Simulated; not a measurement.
HgS (cinnabar type, space group P3_221)

```
CELL_PARAMETERS angstrom
      4.46492     0.00000     0.00000
     -2.23246     3.86673     0.00000
      0.00000     0.00000     9.75823
ATOMIC_POSITIONS crystal
  Hg 0.76921 0.00000 0.66667
  Hg 0.00000 0.76921 0.33333
  Hg 0.23079 0.23079 0.00000
  S  0.44688 0.00000 0.16667
  S  0.00000 0.44688 0.83333
  S  0.55312 0.55312 0.50000
```

The atoms are displaced by Q × the pattern below (from a DFPT mode at Γ, largest move 1; Q in Å), at fixed cell.

| atom | x | y | z |
|---|---|---|---|
| Hg1 | 0.000 | 0.997 | -0.077 |
| Hg2 | -0.863 | -0.499 | -0.077 |
| Hg3 | 0.863 | -0.499 | -0.077 |
| S4 | 0.000 | -0.833 | 0.482 |
| S5 | 0.721 | 0.416 | 0.482 |
| S6 | -0.721 | 0.416 | 0.482 |

These are PBE (plane waves to 420 eV, PAW, scalar-relativistic) values and carry that method's errors. k mesh 9×9×4 (Γ-centred), Fermi-Dirac smearing 0.05 eV. E stands for the smeared free energy. HgS was relaxed with its symmetry unable to fall. Spin-orbit coupling is left out, though Hg is heavy. The relaxed volume of HgS is well above the measured one; the method has no dispersion term. ΔE is measured from the undisplaced structure.

The scan covers Q from -0.280 to 0.280 Å in 13 points.

Q: Is this a single well or a double well?

A: A single well with its minimum at or next to zero displacement.

Q: Which space group does the distorted structure have?

A: P3_2 (No. 145), lowered from P3_221.

Q: Is the energy the same for equal positive and negative displacements?

A: Even: the same for both signs.

Q: What is the energy change at Q = 0.280 Å?

A: 118.5 meV/cell.

Q: What harmonic wavenumber does the curvature at Q = 0 give?

A: 34 cm⁻¹.

(A displaced cell: forces are minus the slopes of the energy, force constants its curvatures, and phonons follow from these.)
